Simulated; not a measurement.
Consider the following.

HfS₃:
```
HfS3
1.0
    5.15411     0.00000     0.00000
    0.00000     3.61890     0.00000
   -0.93595     0.00000     9.85144
Hf S
2 6
Direct
  0.27548   0.75000   0.64050
  0.72452   0.25000   0.35950
  0.89944   0.75000   0.20148
  0.10056   0.25000   0.79852
  0.24129   0.25000   0.45155
  0.75871   0.75000   0.54845
  0.50726   0.25000   0.79907
  0.49274   0.75000   0.20093
```

This is the PBE-relaxed structure. Cartesian axes are those of the cell as given.

Q: All from PBE in a plane-wave PAW code, unless another level is named. Give the band gap.

A: 1.12 eV (indirect).

Q: What about the smallest direct gap on the standard path?

A: 1.16 eV.

Q: Give the valence-band maximum.

A: at Γ.

Q: Give the conduction-band minimum.

A: at B (k = 0.000, 0.000, 0.500).

Space group P2_1/m. The workflow started from a Materials Project entry (that database holds measured and hypothetical structures alike); the Crystallography Open Database copy checked does not list it. Its standing as an ambient phase is unchecked. The cell was relaxed with PBE under the symmetry of its start; its stability against distortions is not shown here. The run is not spin-polarised. A crystal of weakly bound layers computed without a dispersion correction: the cell and the soft elastic constants depend strongly on that. Scalar-relativistic: spin–orbit coupling is off unless named, which matters more the heavier the elements.

Potentials: the earlier of the program's two PAW sets.
